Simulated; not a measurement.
# Property card for CaTiN2

CaTiN$_{2}$:
```
CELL_PARAMETERS angstrom
      6.02533     0.00000     0.00000
      0.00000     7.36381     0.00000
      0.00000     0.00000     5.28994
ATOMIC_POSITIONS crystal
  Ca 0.08716 0.62059 0.97337
  Ca 0.91284 0.37941 0.47337
  Ca 0.58716 0.87941 0.97337
  Ca 0.41284 0.12059 0.47337
  Ti 0.06632 0.12641 0.99832
  Ti 0.93368 0.87359 0.49832
  Ti 0.56632 0.37359 0.99832
  Ti 0.43368 0.62641 0.49832
  N  0.04482 0.09292 0.35298
  N  0.95518 0.90708 0.85298
  N  0.54482 0.40708 0.35298
  N  0.45518 0.59292 0.85298
  N  0.11712 0.66042 0.43533
  N  0.88288 0.33958 0.93533
  N  0.61712 0.83958 0.43533
  N  0.38288 0.16042 0.93533
```

Space group Pna2_1 (No. 33); conventional cell a = 6.025 Å, b = 7.364 Å, c = 5.290 Å, α = β = γ = 90.00°.

Method: the unnamed program at the r²SCAN level (PAW). Structure relaxed to zero pressure with the same functional. Other levels are named where they apply.

Cell and energy:

```yaml
volume_per_atom: 14.67 Å³
density: 3.28 g/cm³
Formation energy from the elements (no fitted shifts): -1.61 eV/atom
```

Electronic structure:

```yaml
band_gap: 2.38 eV (indirect)
valence_band_maximum: at Γ
conduction_band_minimum: on the Γ–X line, 58 % of the way from Γ (k = 0.292, 0.000, 0.000 in fractions of the reciprocal vectors) (2 equivalent valleys)
smallest_direct_gap_on_the_standard_path: 2.46 eV
electron_effective_mass: 0.43, 1.5, 4.7 mₑ (principal values)
hole_effective_mass: 0.82, 1.1, 1.2 mₑ (principal values)
```

Magnetism:

```yaml
magnetic_order: non-magnetic (starting moments vanished)
```

Charges:

```yaml
bader_charges: Ca +1.48, Ti +1.99, N -1.77 to -1.70 e
```

The start of the workflow was typed in or built on a structure type; neither database checked (COD, Materials Project) lists it. COD files the formula under space group No. 31, 59. Whether it is the stable phase at ambient conditions was not checked. The r²SCAN relaxation kept the symmetry of its start; its stability against distortions is not shown here. The workflow began spin-polarised and lost its moments. The references are the lowest solids computed at this level, not always the standard phases (solids in place of the gases).

Potentials: the earlier of the program's two PAW sets. The files were generated under PBE; for other functionals the program regenerates the frozen cores, and for LDA and PBEsol the local potential too.
